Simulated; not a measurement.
In plane-wave PAW r²SCAN, Mg$_{2}$BeN$_{2}$ in the tetragonal phase (I4/mmm; Mg on 4e, Be on 2a, N on 4e) relaxes to a = 3.115 Å, c = 10.969 Å. Mg has 5 nearest neighbours from 2.15 Å (square pyramidal); Be has 2 nearest neighbours from 1.53 Å (linear). Its formation energy from the elements is -0.92 eV/atom, with no fitted shifts.

It is gapped at this level: 1.49 eV (indirect). The valence maximum lies on the M–S line, 44 % of the way from M and the conduction minimum at Γ. HSE06 on the same cell gives 1.99 eV. Electrons at the band edge weigh 0.20, 0.20, 0.30 mₑ (principal values). The hole mass is 0.41, 1.5, 21 mₑ (principal values).

The bulk modulus is 125 GPa. Bader charges are Mg +1.70, Be +1.65, N -2.53 e.

The start of the workflow was typed in or built on a structure type; neither database checked (COD, Materials Project) lists it. Whether it is the stable phase at ambient conditions was not checked. The r²SCAN relaxation kept the symmetry of its start; whether a distortion lowers the energy is not shown. The references are the lowest solids computed at this level, not always the standard phases (solids in place of the gases).

Potentials: the earlier of the program's two PAW sets. The files were generated under PBE; for other functionals the program regenerates the frozen cores, and for LDA and PBEsol the local potential too.
